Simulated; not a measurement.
SrTe (rock salt, space group No. 225) at seven volumes, HSE06 in a plane-wave PAW code, scaled uniformly. One row is withheld.

| V (Å³/atom) | P (GPa) |
|---|---|
| 34.155 | 3.95 |
| 35.281 | 2.42 |
| 36.407 | 1.11 |
| 37.533 | 0.00 |
| 38.659 | -0.96 |
| 39.785 | -1.77 |
| 40.911 | ? |

### Question
Fit the shown pressures and predict the withheld one.

### Answer
P = (3/2)B₀(x^(7/2) − x^(5/2))[1 + (3/4)(B′ − 4)(x − 1)] with x = (V₀/V)^(2/3). Least squares on the six rows gives V₀ = 37.530 Å³/atom, B₀ = 34.3 GPa, B′ = 4.23. At V = 40.911, x = 0.9441 and P = -2.47 GPa. The run itself gave -2.47 GPa.

Space group Fm-3m (rock salt). Symmetry was held in the HSE06 relaxation. Spin–orbit coupling is left out wherever it is not named.

Potentials: the later of the program's two PAW sets.
